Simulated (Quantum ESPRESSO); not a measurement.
Field gradients of ZrZnF₆ from PBE PAW (JTH datasets; density from pw.x of a modified build of Quantum ESPRESSO, gradients reconstructed from it by a script). The input of pw.x:

```
&CONTROL
  calculation = 'scf'
  prefix = 'x'
  pseudo_dir = './pseudo'
  outdir = './out'
  tprnfor = .true.
/
&SYSTEM
  ibrav = 0
  nat = 8
  ntyp = 3
  ecutwfc = 45
  ecutrho = 180
  occupations = 'fixed'
  nbnd = 37
/
&ELECTRONS
  conv_thr = 1e-11
/
ATOMIC_SPECIES
Zr 91.224 Zr.GGA_PBE-JTH.UPF
Zn 65.380 Zn.GGA_PBE-JTH.UPF
F 18.998 F.GGA_PBE-JTH.UPF
CELL_PARAMETERS angstrom
    0.000000000000     4.069183950000     3.948317100000
    4.069183950000     0.000000000000     3.948317100000
    4.069183950000     4.069183950000     0.000000000000
ATOMIC_POSITIONS crystal
Zr     0.000000000000     0.000000000000     0.000000000000
Zn     0.500000000000     0.500000000000     0.500000000000
F      0.752437714000     0.247562286000     0.247562286000
F      0.247562286000     0.752437714000     0.752437714000
F      0.247562286000     0.752437714000     0.247562286000
F      0.752437714000     0.247562286000     0.752437714000
F      0.252491985100     0.252491985100     0.747508014900
F      0.747508014900     0.747508014900     0.252491985100
K_POINTS automatic
5 5 5 0 0 0
```
The cell was made here from a computed Materials Project entry: strained by -2 % along the cube axis and by +1 % across it, atoms relaxed (PBE without dispersion, pw.x of Quantum ESPRESSO, symmetry kept). The parent is ZrZnF6 in Fm-3m; whether this form has been observed was not checked. Stability against distortions was not tested. The run has no spin polarisation.

Vzz is the sum of three terms, each taken along its main axis: the smooth valence density, the ions (nucleus and frozen core) with the augmentation charges of all other spheres, and the all-electron minus smooth density in the atom's own sphere. The split hangs on the datasets.  Cores are frozen. Against all-electron runs on small test molecules, this scheme's |Vzz| missed by +4 % on Zn, −6 to +4 % (−29 % in KF) on F. Zr had no test against all-electron runs.

```json
[
 {"site": "Zr (atom 1)", "smooth valence density": "-0.021", "ions and other spheres": "0.022", "own sphere": "?", "Vzz (a.u.)": "?"},
 {"site": "Zn (atom 2)", "smooth valence density": "-0.072", "ions and other spheres": "0.081", "own sphere": "?", "Vzz (a.u.)": "?"},
 {"site": "F1 (atoms 3, 4, 5, 6)", "smooth valence density": "-0.506", "ions and other spheres": "0.662", "own sphere": "?", "Vzz (a.u.)": "?"},
 {"site": "F2 (atoms 7, 8)", "smooth valence density": "-0.525", "ions and other spheres": "0.693", "own sphere": "?", "Vzz (a.u.)": "?"}
]
```

### Question
What belongs in the gaps?

### Answer

- Zr (atom 1), own sphere: -0.115
- Zr (atom 1), Vzz (a.u.): -0.114
- Zn (atom 2), own sphere: -0.322
- Zn (atom 2), Vzz (a.u.): -0.313
- F1 (atoms 3, 4, 5, 6), own sphere: 0.645
- F1 (atoms 3, 4, 5, 6), Vzz (a.u.): 0.800
- F2 (atoms 7, 8), own sphere: 0.680
- F2 (atoms 7, 8), Vzz (a.u.): 0.849
